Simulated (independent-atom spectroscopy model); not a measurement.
# X-ray fluorescence of RbTi₃FeO₈

Material: RbTi₃FeO₈, density 4.297 g/cm³ (from a DFT-relaxed cell). Calculated with the Sherman equation for a thick sample under monochromatic light: primary fluorescence only, ideal detector. Only a fixed set of main lines is modelled (Kα, Kβ; from Sc Lℓ, Lη, Lα, Lβ1-4,6,15, Lγ1-3; from Gd Mα and Mβ, which are rough), and Siegbahn partners within 80 eV are merged at their weighted mean. Lines under 1 keV or 0.3 % are left out.

Input settings:

```yaml
task: "xrf"
elements: ["Rb", "Ti", "Fe", "O"]
counts: [1, 3, 1, 8]
density: 4.297   # g/cm^3
photon_energy: 20.216   # keV
incidence_angle: 60   # deg
take_off_angle: 40   # deg
```

Conditions: 20.216 keV photons, incidence 60°, take-off 40° from the surface.

```
energy (keV)  assignment  relative intensity  depth (μm)
       4.509    Ti Kα1,2                 3.9         7.5
       4.932    Ti Kβ1,3                0.63         9.3
       6.400    Fe Kα1,2                 3.9         7.6
       7.058    Fe Kβ1,3                0.67         9.6
      13.375    Rb Kα1,2               100.0          30
      14.958    Rb Kβ1,3                19.0          37
      15.185      Rb Kβ2                 2.2          38
```

The depth is the 1/e sampling depth of each line in this geometry.

No peak is listed for O: its lines are not excited, lie outside the range or fall under the cut.
